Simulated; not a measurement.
GaBO3:
```xyz
10
Lattice="2.2924 1.3235 4.7250 -2.2924 1.3235 4.7250 0.0000 -2.6471 4.7250" Properties=species:S:1:pos:R:3 pbc="T T T"
Ga     0.0000     0.0000     7.0875
Ga     0.0000     0.0000     0.0000
B      0.0000     0.0000     3.5438
B      0.0000     0.0000    10.6313
O      0.9120     1.3235     8.2688
O     -0.9120    -1.3235     5.9063
O     -1.6022     0.1281     8.2688
O      1.6022    -0.1281     5.9063
O      0.6902    -1.4516     8.2688
O     -0.6902     1.4516     5.9063
```

Relaxed with PBEsol. Special points in fractions of this cell's reciprocal vectors: Γ (0.000, 0.000, 0.000); T (0.500, 0.500, 0.500); H2 (0.781, 0.219, 0.500); H0 (0.500, -0.219, 0.219); L (0.500, 0.000, 0.000); S0 (0.359, -0.359, 0.000); S2 (0.641, 0.000, 0.359); F (0.500, 0.000, 0.500).

List the band energies nearest the valence-band maximum at these points for PBEsol (plane waves, PAW).

In eV from the valence-band maximum; about four levels below and three above (degenerate sets whole), none deeper than 8.9 eV; points with the same levels are listed once.

```csv
k,below,above
Γ,-0.75 -0.75 0.00 0.00,4.16 6.31 7.21
T,-0.56 -0.56 -0.56 -0.56,5.21 5.21 7.97 7.97
H2,-0.65 -0.65 -0.26 -0.26,6.50 6.50 7.58 7.58
L,-0.93 -0.93 -0.15 -0.15,5.93 5.93 7.70 7.70
S0,-0.91 -0.63 -0.23 -0.08,6.37 6.63 7.34
F,-1.03 -0.86 -0.39 -0.10,6.28 7.11 7.68
```

Space group R-3c. The first step of the workflow began from a Materials Project structure, measured or hypothetical; the Crystallography Open Database files this formula in space group No. 167, but the cells were not matched. Whether it is the stable phase at ambient conditions was not checked. Symmetry was held in the PBEsol relaxation; phonons on a q-mesh show no instability. Scalar-relativistic: spin–orbit coupling is off unless named, which matters more the heavier the elements.

Potentials: the later of the program's two PAW sets.
